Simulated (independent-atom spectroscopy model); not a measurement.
## Electron backscattering and penetration of Cd₅Cu₂

Material: Cd₅Cu₂, density 8.941 g/cm³ (from a DFT-relaxed cell). Monte Carlo simulation with 6000 electron tracks, free-atom Dirac elastic cross sections and the Joy-Luo stopping power; no straggling, secondaries or channelling.

Beam tilt 60° from the normal.

| beam (keV) | backscatter coefficient | mean exit energy / beam energy | depth holding 99 % of tracks (nm) | median deposition depth (nm) | radius holding 90 % of exits (nm) |
| --- | --- | --- | --- | --- | --- |
| 3 | 0.54 | 0.76 | 53 | 12 | 31 |
| 20 | 0.58 | 0.80 | 960 | 250 | 560 |
| 30 | 0.58 | 0.82 | 1900 | 490 | 1000 |

Run: 1.3 s of CPU time on 1 thread of Intel(R) Xeon(R) Processor @ 2.60GHz (shared host), peak memory 0.87 GiB.
